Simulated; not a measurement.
## From a trial cell to the properties of CmPb3 (AuCu3-type structure, lowered slightly to P4/mmm when read at 0.01 Å)

Method: PBE+U (U_eff = 4 eV on Cm 5f), scalar-relativistic; collinear spin; PAW, 420 eV, Γ-centred 6×6×3 mesh, 0.05 eV Gaussian smearing. The datasets are the program's generated set soft_2.

The start was a prototype's sites filled with these elements, not a measured cell.

The first cell:

```cif
data_structure
_symmetry_space_group_name_H-M 'P 1'
_symmetry_Int_Tables_number 1
_cell_length_a 5.0312
_cell_length_b 5.0312
_cell_length_c 5.0312
_cell_angle_alpha 90.000
_cell_angle_beta 90.000
_cell_angle_gamma 90.000
_cell_volume 127.35
loop_
_atom_site_label
_atom_site_type_symbol
_atom_site_fract_x
_atom_site_fract_y
_atom_site_fract_z
_atom_site_occupancy
Cm1 Cm 0.00000 0.00000 0.00000 1
Pb1 Pb 0.00000 0.50000 0.50000 1
Pb2 Pb 0.50000 0.50000 0.00000 1
Pb3 Pb 0.50000 0.00000 0.50000 1
```

Moments typed, the run going on from the state of an earlier one (μB, in the order of the atoms): 7.0, 0.0, 0.0, 0.0.

The first steps of the search for zero pressure:

| run | level | k-mesh | kind | V (Å³/atom) | P (GPa) | gap on the mesh (eV) | largest moment (μB) |
| --- | --- | --- | --- | --- | --- | --- | --- |
| 1 | PBE+U | 4×4×4 | fixed cell | 31.84 | -2.2 | metal | 7.08 |
| 2 | PBE+U | 4×4×4 | fixed cell | 31.37 | -1.6 | metal | 7.07 |

Task: At which volume does PBE+U reach zero pressure?

Result: 30.03 Å³/atom, about 5.7 % under the start.

The steps that followed:

| run | level | k-mesh | kind | V (Å³/atom) | P (GPa) | E − E(final) (meV/atom) | gap on the mesh (eV) | largest moment (μB) |
| --- | --- | --- | --- | --- | --- | --- | --- | --- |
| 3 | PBE+U | 4×4×4 | fixed cell | 30.23 | 0.0 | – | metal | 7.05 |
| 4 | PBE+U | 6×6×6 | fixed cell | 30.23 | -0.4 | 4.2 | metal | 7.09 |
| 5 | PBE+U | 6×6×6 | fixed cell | 30.11 | -0.2 | 3.9 | metal | 7.08 |
| 6 | PBE+U | 6×6×6 | fixed cell | 30.00 | 0.0 | 3.9 | metal | 7.08 |
| 7 | PBE+U | 6×6×3 | shape and atoms relaxed, volume fixed, new magnetic order | 30.00 | 0.0 | 0.0 | metal | 7.14 |
| 8 | PBE+U | 6×6×3 | shape and atoms relaxed, volume fixed, new magnetic order | 30.12 | -0.1 | 0.0 | metal | 7.14 |
| 9 | PBE+U | 6×6×3 | shape and atoms relaxed, volume fixed, new magnetic order | 30.03 | 0.0 | 0.0 | metal | 7.14 |

The final structure (symmetry read at 0.01 Å). Symmetry: P4/mmm, No. 123, tetragonal system. The conventional cell has a = 4.941 Å, b = 4.941 Å, c = 4.921 Å, α = 90.00°, β = 90.00°, γ = 90.00°. Cm (site symmetry 4/mmm) has 12 Pb at 3.49 Å as nearest neighbours. Pb (site symmetry mmm) is surrounded by 4 Cm at 3.49 Å and 8 Pb at 3.49 Å. Pb (site symmetry 4/mmm) is surrounded by 8 Pb at 3.49 Å and 4 Cm at 3.49 Å. (Shells end 15 % past the nearest neighbour.)

```tsv
atom	site	symmetry	x	y	z
Cm	1a	4/mmm	0.0000	0.0000	0.0000
Pb	2e	mmm.	0.0000	0.5000	0.5000
Pb	1c	4/mmm	0.5000	0.5000	0.0000
```

Of 6 converged starts of the open shells, 6 reached the lowest state found. Among 6 magnetic starts the lowest energy, to 0.5 meV/atom, came from: antiferromagnetic, doubled cell, propagation vector (0, 0, 1/2). The next state (antiferromagnetic, doubled cell, propagation vector (0, 1/2, 1/2)) lies 1.3 meV/atom higher. At the final geometry the gap, band path included, is zero (metallic) and the site spin moments are Cm 7.14, -7.14 μB. The equation of state gives B0 = 49 GPa and B0′ = 5.0. The runs in the table took roughly 17 core-minutes.

Scalar-relativistic only: spin–orbit splittings of the heavy atoms' levels are missing. The run wasn't fully tested for a lower electronic state. Site moments are of spin, integrated over atomic spheres.
